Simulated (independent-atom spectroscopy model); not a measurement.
## NbN: calculated X-ray and electron spectroscopy data

Density 8.47 g/cm³ (nominal value); formula mass 107 g/mol; mass fractions Nb 86.9 %, N 13.1 %.

**Electron-excited X-ray lines.** Simulated for a thin foil from relativistic binary-encounter-Bethe cross sections with tabulated yields, Coster-Kronig feeding and branching; no absorption or detector response. Only a fixed set of main lines is modelled (Kα, Kβ; from Sc Lℓ, Lη, Lα, Lβ1-4,6,15, Lγ1-3; from Gd Mα and Mβ, which are rough), and Siegbahn partners within 80 eV are merged at their weighted mean. Lines under 0.5 % are left out.

Conditions: 120 keV beam, spectrum up to 20 keV.

| energy (keV) | assignment | relative intensity |
| --- | --- | --- |
| 0.392 | N Kα1,2 | 42.5 |
| 1.902 | Nb Lℓ | 3.8 |
| 1.996 | Nb Lη | 1.1 |
| 2.166 | Nb Lα1,2 | 100.0 |
| 2.257 | Nb Lβ1 | 35.9 |
| 2.312 | Nb Lβ6 | 0.64 |
| 2.329 | Nb Lβ3,4 | 8.1 |
| 2.367 | Nb Lβ2,15 | 2.4 |
| 2.462 | Nb Lγ1 | 0.89 |
| 2.664 | Nb Lγ2,3 | 1.2 |
| 16.521 | Nb Kα2 | 13.7 |
| 16.615 | Nb Kα1 | 26.1 |
| 18.617 | Nb Kβ1,3 | 6.6 |
| 18.952 | Nb Kβ2 | 0.97 |

**Photoelectron survey.** Simulated without chemical shifts from Dirac-Slater cross sections, dipole angular factors and TPP-2M paths; analyser transmission is flat. The TPP-2M gap parameter is set to 0, which shortens the paths if the solid is an insulator. At this photon energy non-dipole terms are ignored and TPP-2M is extrapolated. Listed are full shells bound by more than 14 eV, with kinetic energy above 150 eV and area above 1 % of the strongest (a doublet is listed only if both partners pass the cuts on binding and kinetic energy, and then whole if its stronger partner passes 1 %); Auger lines and the 2s levels of N, O and F are left out, and shallow levels are bands in real solids.

Conditions: photon energy 2984.3 eV, 54.7° between source and analyser.

| binding energy (eV) | assignment | relative intensity |
| --- | --- | --- |
| 30.8 | Nb 4p3/2 | 5.4 |
| 32.6 | Nb 4p1/2 | 2.9 |
| 56.4 | Nb 4s | 3.7 |
| 202.3 | Nb 3d5/2 | 15.5 |
| 205.0 | Nb 3d3/2 | 10.8 |
| 360.6 | Nb 3p3/2 | 36.3 |
| 376.1 | Nb 3p1/2 | 19.3 |
| 401.6 | N 1s | 7.2 |
| 466.6 | Nb 3s | 19.1 |
| 2371.0 | Nb 2p3/2 | 100.0 |
| 2465.0 | Nb 2p1/2 | 47.5 |
| 2698.0 | Nb 2s | 19.3 |

**Photon attenuation.** Computed as the mass-weighted sum of elemental attenuation coefficients from the Elam tables.

| hν (keV) | μ/ρ (cm²/g) | half-value layer (mm) | photo (%) | coherent (%) | incoherent (%) |
| --- | --- | --- | --- | --- | --- |
| 2.09 | 748.3 | 0.00109 | 99.3 | 0.7 | 0.0 |
| 5 | 450.2 | 0.00182 | 99.2 | 0.8 | 0.0 |
| 17.48 | 15.42 | 0.0531 | 92.8 | 6.6 | 0.6 |
| 20 | 67.07 | 0.0122 | 98.6 | 1.3 | 0.2 |
| 39.4 | 11.11 | 0.0737 | 96.0 | 2.9 | 1.1 |
| 80 | 1.631 | 0.502 | 86.4 | 6.0 | 7.7 |
| 140.5 | 0.4202 | 1.95 | 64.0 | 8.5 | 27.5 |
| 156 | 0.3399 | 2.41 | 58.1 | 8.7 | 33.3 |
| 200 | 0.2199 | 3.72 | 43.2 | 8.5 | 48.3 |
| 661.7 | 0.07448 | 11.0 | 5.0 | 2.5 | 92.5 |

**Electron mean free paths.** Calculated: TPP-2M for λ, Dirac partial waves of free atoms for elastic scattering, and the effective attenuation length L = λ(1 − 0.738 ω), ω being the single-scattering albedo. The TPP-2M gap parameter is set to 0, which shortens the paths if the solid is an insulator. Both formulas are extrapolated above 2 keV.

TPP-2M valence count per formula unit: 10; free-electron plasmon energy 25.6 eV.

```tsv
energy (eV)	inelastic λ (nm)	elastic (nm)	transport (nm)	albedo	attenuation length (nm)
100	0.460	0.164	0.529	0.465	0.302
300	0.729	0.332	1.16	0.387	0.521
700	1.28	0.535	2.67	0.323	0.972
880	1.51	0.609	3.51	0.300	1.17
1000	1.66	0.655	4.08	0.289	1.30
1400	2.14	0.799	6.27	0.254	1.74
1540	2.30	0.846	7.09	0.245	1.88
10000	10.5	2.89	110	0.088	9.87
```
